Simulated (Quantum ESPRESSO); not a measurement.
## NBSi2Ge4 (a curve over one atom's position)

Simulated, not a measurement. The program is pw.x of Quantum ESPRESSO 7.5 (plane-wave density functional theory). The cell is made up: 8 atoms on a zincblende/diamond lattice, with randomly drawn elements, strain and displacements, not relaxed. PseudoDojo standard norm-conserving files (v0.5 for PBE, v0.4.1 for LDA and PBEsol) set the functional; there is no spin polarisation, spin-orbit coupling or dispersion term, and the masses in the input are unused placeholders.

Seven runs move atom 6 (Ge, counted in the order of the input) along z and keep all else fixed.

Input of the run at -0.0272:

```
&control calculation='scf', pseudo_dir='./dojo.nc.sr.pbe.v0_5.standard.upf', outdir='./o', disk_io='low', tprnfor=.true., tstress=.true. /
&system ibrav=0, nat=8, ntyp=4, nbnd=46, ecutwfc=84.00895049, nosym=.true., tot_charge=0,
 occupations='smearing', smearing='fd', degauss=0.0073498644
/
&electrons conv_thr=7.350e-09, electron_maxstep=60, /
ATOMIC_SPECIES
B 1.0 B.upf
Ge 1.0 Ge.upf
N 1.0 N.upf
Si 1.0 Si.upf
CELL_PARAMETERS angstrom
5.7482 0.0 0.0
0.0 5.7482 0.0
0.0 0.0 5.7482
ATOMIC_POSITIONS angstrom
N -0.0068 -0.027 0.0349
B -0.1278 3.0084 2.9251
Si 2.8934 -0.0576 2.9435
Si 2.8459 2.9444 -0.12
Ge 1.4473 1.3782 1.4043
Ge 1.4508 4.4013 4.3478
Ge 4.3929 1.4493 4.2848
Ge 4.2842 4.2951 1.3789
K_POINTS automatic
6 6 6 1 1 1
```

```
shift of atom 6 along z (Å)  free energy less that of the input shown (eV)  Fx on atom 6 (eV/Å)  Fy on atom 6 (eV/Å)  Fz on atom 6 (eV/Å)  pressure (GPa)  iterations
                    -0.1268                                        -0.0064               -2.435               -1.110                0.284          -11.92          12
                    -0.0553                                        -0.0088               -2.429               -0.679               -0.216          -11.93          12
                    -0.0393                                        -0.0045               -2.433               -0.582               -0.327          -11.93          12
                    -0.0272                                         0.0000               -2.438               -0.509               -0.411          -11.92          12
                    +0.0714                                         0.0734               -2.514                0.098               -1.071          -11.80          12
                    +0.1222                                         0.1360               -2.579                0.416               -1.390          -11.70          12
```

Question: one run is left out of the table, at +0.0977. Estimate its Fz on atom 6 (eV/Å).

Answer: -1.238. The whole row:

| shift of atom 6 along z (Å) | free energy less that of the input shown (eV) | Fx on atom 6 (eV/Å) | Fy on atom 6 (eV/Å) | Fz on atom 6 (eV/Å) | pressure (GPa) | iterations |
| --- | --- | --- | --- | --- | --- | --- |
| +0.0977 | 0.1038 | -2.546 | 0.262 | -1.238 | -11.75 | 12 |

A cubic fit gives dFz/dz = -6.80 eV/Å² at zero shift. Across the table the free energy follows the integral of the force to within 0.1 meV. A rerun of one of the cells at 1437 eV and a 8 x 8 x 8 mesh moved values by no more than 0.002 eV in energy, 0.02 GPa in stress and 0.013 eV/Å in force.